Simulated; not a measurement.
Problem. YNi2P2 in space group I4/mmm (No. 139; P on 4e, Ni on 4d, Y on 2a) is relaxed with DFT-PBE with PAW potentials. What lattice parameters of the conventional cell result?

Solution. a = 3.879 Å, c = 9.412 Å.

Problem. Give the free coordinates with the occupied sites.

Solution. In one choice of origin and axes:

| atom | site | symmetry | x | y | z |
|---|---|---|---|---|---|
| P | 4e | 4mm | 0.0000 | 0.0000 | 0.3764 |
| Ni | 4d | -4m2 | 0.0000 | 0.5000 | 0.2500 |
| Y | 2a | 4/mmm | 0.0000 | 0.0000 | 0.0000 |

Problem. Is it a metal or does it have a gap at this level?

Solution. No gap at this level.

The workflow started from an entry of the Crystallography Open Database (COD). Its standing as an ambient phase is unchecked. The PBE relaxation kept the symmetry of its start; its stability against distortions is not shown here. The workflow began spin-polarised and lost its moments. Scalar-relativistic: spin–orbit coupling is off unless named, which matters more the heavier the elements.

Potentials: the later of the program's two PAW sets.
